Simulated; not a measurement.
Mo2CTe2:
```
CELL_PARAMETERS angstrom
      3.25963     0.00000     0.00000
     -1.62981     2.82292     0.00000
      0.00000     0.00000    39.00000
ATOMIC_POSITIONS crystal
  Te 0.00000 0.00000 0.41888
  Mo 0.66667 0.33333 0.47028
  C  0.00000 0.00000 0.50000
  Mo 0.33333 0.66667 0.52972
  Te 0.00000 0.00000 0.58112
```
The layer is periodic in x and y and isolated along z.

Relaxed with r²SCAN+D4.

Question: All from plane-wave PAW r²SCAN+D4, unless another level is named. Give the electronic character.

Answer: metallic.

Question: And the work function?

Answer: 3.91 eV.

Question: Predict the gap with spin–orbit coupling.

Answer: none.

Space group P-3m1 (M2XT2 MXene (hcp sites)-type). The layer was typed in or built on a layer type; whether it exists free-standing was not checked. Symmetry was held in the r²SCAN+D4 relaxation; its stability against distortions is not shown here. The run is not spin-polarised. Spin–orbit coupling is left out wherever it is not named.

Potentials: the later of the program's two PAW sets.
